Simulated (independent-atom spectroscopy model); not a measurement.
Calculated: specular X-ray reflectivity by Parratt recursion with Névot-Croce roughness and Henke factors; no beam divergence or background; θ is the grazing angle of incidence, not 2θ. Photon energy 8047.8 eV (λ = 1.5406 Å).

Task: A film of MgO lies on SrTiO₃ (density 5.12 g/cm³, roughness 0.36 nm). What thickness, density and surface roughness give this curve?

(θ (°), log₁₀ R): (0.100, 0.00), (0.150, -0.01), (0.200, -0.01), (0.250, -0.02), (0.300, -0.30), (0.350, -0.96), (0.400, -1.34), (0.450, -2.19), (0.500, -2.58), (0.550, -2.20), (0.600, -2.27), (0.650, -2.68), (0.700, -3.42), (0.750, -3.22), (0.800, -2.96), (0.850, -3.05), (0.900, -3.45), (0.950, -4.14), (1.000, -3.85), (1.050, -3.58), (1.100, -3.63), (1.150, -4.01), (1.200, -4.76), (1.250, -4.46), (1.300, -4.12), (1.350, -4.13), (1.400, -4.47), (1.450, -5.28), (1.500, -5.08), (1.550, -4.63), (1.600, -4.59), (1.650, -4.88), (1.700, -5.70), (1.750, -5.76), (1.800, -5.14), (1.850, -5.03), (1.900, -5.27), (1.950, -6.01), (2.000, -6.58), (2.050, -5.65), (2.100, -5.47), (2.150, -5.64), (2.200, -6.26), (2.250, -7.70), (2.300, -6.17), (2.350, -5.91), (2.400, -6.02), (2.450, -6.51), (2.500, -7.88), (2.550, -6.70)

Result: The curve was made with thickness 16.9 nm, density 3.4 g/cm³ and roughness 0.57 nm. In a fit the fringe spacing fixes the thickness, the fringe contrast the density (the film is lighter than the substrate, whose critical angle can dominate), and the decay at high angle the roughness. Three successive clear minima on this grid, from 2° to 2.5°, give λ/(2Δsin θ) ≈ 18 nm without a refraction correction.
